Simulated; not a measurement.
# C, beta-Sn type: geometry optimisation

All numbers below come from DFT, BLYP, plane waves (420 eV) with PAW, scalar-relativistic. (PAW data from PBE, frozen cores regenerated.)

k-point mesh 17×17×12, Fermi-Dirac smearing 0.1 eV, no spin polarisation. Cell and atoms relax.

Starting structure:

```
C
1.0
    -1.85292    1.85292    1.01169
     1.85292   -1.85292    1.01169
     1.85292    1.85292   -1.01169
C
2
Direct
  0.00000 0.00000 0.00000
  0.75000 0.25000 0.50000
```

**Question.** The pressure at the start is -32.5 GPa. By how much does the volume change?

**Answer.** From 6.95 to 5.82 Å³ per atom, -16.2 %. The final cell has a = 3.597 Å.

The cell has left the beta-Sn structure type; it ends in Fd-3m.

**Question.** How much energy does the relaxation gain?

**Answer.** 3157.1 meV per atom.

Time and hardware: the BLYP relaxation behind this (2 atoms in its input) took 75 s of wall time on 2 threads (processor not recorded). The program was a development build.
